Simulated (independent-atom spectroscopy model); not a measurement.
# Simulated characterisation of GaNi₃

Density 9.227 g/cm³ (from a DFT-relaxed cell); formula mass 246 g/mol; mass fractions Ga 28.4 %, Ni 71.6 %.

**Photon attenuation.** Computed as the mass-weighted sum of elemental attenuation coefficients from the Elam tables.

```csv
hν (keV),μ/ρ (cm²/g),half-value layer (mm),photo (%),coherent (%),incoherent (%)
4.8,215.1,0.00349,98.6,1.4,0.0
8.048,52.48,0.0143,96.3,3.5,0.1
15,74.94,0.0100,98.7,1.2,0.1
16.2,60.85,0.0123,98.5,1.3,0.2
17.1,52.53,0.0143,98.4,1.4,0.2
50,2.645,0.284,89.3,5.6,5.1
100,0.4654,1.61,62.5,9.7,27.8
150,0.2259,3.33,37.4,9.5,53.2
200,0.1593,4.72,22.1,7.8,70.1
300,0.1145,6.56,9.3,5.0,85.8
```

**X-ray fluorescence.** Calculated with the Sherman equation for a thick sample under monochromatic light: primary fluorescence only, ideal detector. Only a fixed set of main lines is modelled (Kα, Kβ; from Sc Lℓ, Lη, Lα, Lβ1-4,6,15, Lγ1-3; from Gd Mα and Mβ, which are rough), and Siegbahn partners within 80 eV are merged at their weighted mean. Lines under 1 keV or 0.3 % are left out.

Conditions: 15 keV photons, incidence 45°, take-off 45° from the surface.

| energy (keV) | assignment | relative intensity | depth (μm) |
| --- | --- | --- | --- |
| 7.472 | Ni Kα1,2 | 100.0 | 5.5 |
| 8.265 | Ni Kβ1,3 | 15.3 | 6.2 |
| 9.243 | Ga Kα1,2 | 29.8 | 2.8 |
| 10.263 | Ga Kβ1,3 | 5.0 | 3.4 |

The depth is the 1/e sampling depth of each line in this geometry.

**Electron-excited X-ray lines.** Line intensities are computed for a thin foil, without absorption or detector efficiency. Only a fixed set of main lines is modelled (Kα, Kβ; from Sc Lℓ, Lη, Lα, Lβ1-4,6,15, Lγ1-3; from Gd Mα and Mβ, which are rough), and Siegbahn partners within 80 eV are merged at their weighted mean. Lines under 0.5 % are left out.

Conditions: 200 keV beam, spectrum up to 20 keV.

```
energy (keV)  assignment  relative intensity
       0.743       Ni Lℓ                 6.9
       0.760       Ni Lη                 1.8
       0.851    Ni Lα1,2                93.4
       0.868      Ni Lβ1                25.7
       0.940    Ni Lβ3,4                 5.0
       0.957       Ga Lℓ                 1.7
       0.984       Ga Lη                0.71
       1.098    Ga Lα1,2                32.8
       1.125      Ga Lβ1                14.9
       1.193    Ga Lβ3,4                 1.8
       7.472    Ni Kα1,2               100.0
       8.265    Ni Kβ1,3                13.6
       9.243    Ga Kα1,2                30.2
      10.263    Ga Kβ1,3                 4.2
```

**Photoelectron survey.** Peak areas are calculated for a homogeneous solid (computed cross sections, dipole angular factors, TPP-2M paths, tabulated binding energies of the elements, no chemical shifts). The TPP-2M gap parameter is set to 0, which shortens the paths if the solid is an insulator. At this photon energy non-dipole terms are ignored and TPP-2M is extrapolated. Listed are full shells bound by more than 14 eV, with kinetic energy above 150 eV and area above 1 % of the strongest (a doublet is listed only if both partners pass the cuts on binding and kinetic energy, and then whole if its stronger partner passes 1 %); Auger lines and the 2s levels of N, O and F are left out, and shallow levels are bands in real solids.

Conditions: photon energy 9251.7 eV, 90° between source and analyser.

```
binding energy (eV)  assignment  relative intensity
               66.2    Ni 3p3/2                 2.2
               68.0    Ni 3p1/2                 1.2
              100.0    Ga 3p3/2                 1.3
              103.5    Ga 3p1/2                0.70
              110.8       Ni 3s                 6.6
              159.5       Ga 3s                 3.1
              852.7    Ni 2p3/2                15.5
              870.0    Ni 2p1/2                 8.5
             1008.6       Ni 2s                41.5
             1116.4    Ga 2p3/2                 8.8
             1143.2    Ga 2p1/2                 4.8
             1299.0       Ga 2s                18.5
             8333.0       Ni 1s               100.0
```
